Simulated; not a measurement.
NiC:
Space group Fm-3m (No. 225); a = b = c = 4.020 Å, α = β = γ = 90.00°

```tsv
atom	site	symmetry	x	y	z
Ni	4a	m-3m	0.0000	0.0000	0.0000
C	4b	m-3m	0.5000	0.5000	0.5000
```
(The calculation used a cell of 2 atoms; values per cell refer to that cell.)

Relaxed with PBEsol.

Problem. Which orbitals make up the states near the Fermi level in DFT-PBEsol with PAW potentials?

Solution. Within 0.5 eV of the Fermi level: Ni 3d 44 %, C 2p 40 %, C 2s 11 %. Projections are on Löwdin-orthogonalised atomic valence shells; empty p or d shells of many metals are not among them.

Problem. Tabulate the density of states.

Solution. States/eV per cell of 2 atoms, in 0.25 eV bins, energy from the Fermi level.

| E (eV) | total | Ni 3d | C 2p | C 2s |
|---|---|---|---|---|
| -7.85 | 0.27 | 0.07 | 0.15 | 0.01 |
| -7.60 | 0.36 | 0.11 | 0.20 | 0.02 |
| -7.35 | 0.48 | 0.15 | 0.26 | 0.02 |
| -7.10 | 0.72 | 0.25 | 0.38 | 0.03 |
| -6.85 | 1.01 | 0.36 | 0.53 | 0.04 |
| -6.60 | 1.84 | 0.56 | 1.13 | 0.05 |
| -6.35 | 1.02 | 0.35 | 0.59 | 0.03 |
| -6.10 | 0.54 | 0.24 | 0.25 | 0.03 |
| -5.85 | 0.97 | 0.43 | 0.48 | 0.02 |
| -5.60 | 1.66 | 0.86 | 0.73 | 0.02 |
| -5.35 | 2.17 | 1.37 | 0.74 | 0.02 |
| -5.10 | 2.98 | 2.07 | 0.86 | 0.02 |
| -4.85 | 3.03 | 2.13 | 0.85 | 0.02 |
| -4.60 | 2.01 | 1.49 | 0.48 | 0.01 |
| -4.35 | 1.44 | 1.09 | 0.32 | 0.01 |
| -4.10 | 1.10 | 0.85 | 0.23 | 0.01 |
| -3.85 | 0.85 | 0.68 | 0.16 | 0.00 |
| -3.60 | 0.66 | 0.54 | 0.11 | 0.00 |
| -3.35 | 0.53 | 0.45 | 0.07 | 0.00 |
| -3.10 | 0.97 | 0.90 | 0.07 | 0.00 |
| -2.85 | 1.58 | 1.49 | 0.07 | 0.01 |
| -2.60 | 2.29 | 2.17 | 0.10 | 0.01 |
| -2.35 | 3.90 | 3.70 | 0.15 | 0.03 |
| -2.10 | 5.62 | 5.25 | 0.25 | 0.08 |
| -1.85 | 1.43 | 1.25 | 0.13 | 0.03 |
| -1.60 | 0.54 | 0.37 | 0.15 | 0.01 |
| -1.35 | 1.26 | 0.85 | 0.36 | 0.01 |
| -1.10 | 2.20 | 1.48 | 0.58 | 0.03 |
| -0.85 | 1.33 | 0.77 | 0.46 | 0.05 |
| -0.60 | 1.00 | 0.50 | 0.41 | 0.05 |
| -0.35 | 0.92 | 0.41 | 0.41 | 0.07 |
| -0.10 | 1.06 | 0.47 | 0.45 | 0.11 |
| 0.15 | 1.59 | 0.72 | 0.55 | 0.21 |
| 0.40 | 1.35 | 0.54 | 0.57 | 0.14 |
| 0.65 | 1.17 | 0.43 | 0.58 | 0.10 |
| 0.90 | 1.11 | 0.37 | 0.60 | 0.08 |
| 1.15 | 1.13 | 0.33 | 0.68 | 0.07 |
| 1.40 | 0.96 | 0.29 | 0.56 | 0.06 |
| 1.65 | 0.86 | 0.26 | 0.50 | 0.06 |
| 1.90 | 0.82 | 0.25 | 0.48 | 0.05 |
| 2.15 | 0.81 | 0.24 | 0.48 | 0.05 |
| 2.40 | 0.85 | 0.24 | 0.51 | 0.06 |
| 2.65 | 0.82 | 0.23 | 0.52 | 0.05 |
| 2.90 | 0.80 | 0.22 | 0.52 | 0.04 |
| 3.15 | 0.79 | 0.21 | 0.52 | 0.03 |
| 3.40 | 0.77 | 0.20 | 0.53 | 0.02 |
| 3.65 | 0.75 | 0.19 | 0.53 | 0.02 |
| 3.90 | 0.73 | 0.18 | 0.53 | 0.01 |
| 4.15 | 0.57 | 0.14 | 0.42 | 0.00 |
| 4.40 | 0.05 | 0.01 | 0.04 | 0.00 |
| 4.65 | 0.00 | 0.00 | 0.00 | 0.00 |

The start of the workflow was typed in or built on a structure type; neither database checked (COD, Materials Project) lists it. Whether it is the stable phase at ambient conditions was not checked. The cell was relaxed with PBEsol under the symmetry of its start; its stability against distortions is not shown here. The workflow began spin-polarised and lost its moments. Its formation energy is positive at this level, so the cell may be metastable or incomplete.

Potentials: the earlier of the program's two PAW sets. The files were generated under PBE; for other functionals the program regenerates the frozen cores, and for LDA and PBEsol the local potential too.
